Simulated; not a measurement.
Input and command of a plane-wave DFT calculation:

```yaml
crystal:
  lattice:
    - [4.8679815266, -3.2560502488, 0.0032760272]
    - [2.4339907633, 1.6280251244, 0.0016380136]
    - [-0.5927193356, 0.0, 4.8695663113]
  atoms:
    - { symbol: Ta, position: [0.1167970967, 0.2335941933, 0.2627483778] }
    - { symbol: Ta, position: [0.6167970967, 0.2335941933, 0.2627483778] }
    - { symbol: Ta, position: [0.3832029033, 0.7664058067, 0.7372516222] }
    - { symbol: Ta, position: [0.8832029033, 0.7664058067, 0.7372516222] }
    - { symbol: H, position: [0.75, 0.5, 0.0] }
basis:
  ecutwfc: 420
kpoints:
  mp_grid: { grid: [4, 8, 4] }
hamiltonian:
  xc: pbe
scf:
  occupations: { method: gaussian, width: 0.1 }
output:
  forces: true
  stress: true
  eigenvalues: true
relax:
  adjacent_minimum: "off"
  f_tol: 0.0325
  max_steps: 70
  cell: { stress_tol: 0.24 }
```

```bash
dft run input.yaml --threads 2 --pin off --max-ram 5120MiB --backend cpu --events-out ev --progress --plain --runs-dir out
```

Processor: Intel(R) Xeon(R) Platinum 8488C (Sapphire Rapids), 2 threads, on a host shared with other jobs.

Problem. How long does it run, and how much memory does it take?

Solution. About 18 s on 2 threads of Intel(R) Xeon(R) Platinum 8488C (Sapphire Rapids), on a shared host, peak memory 0.51 GiB. It solves 32 bands at 68 k points (the mesh reduced by the symmetry that the task leaves, which can be less than the crystal's) with about 1479 plane waves (on the last cell), in 34 SCF iterations over 6 ionic steps.
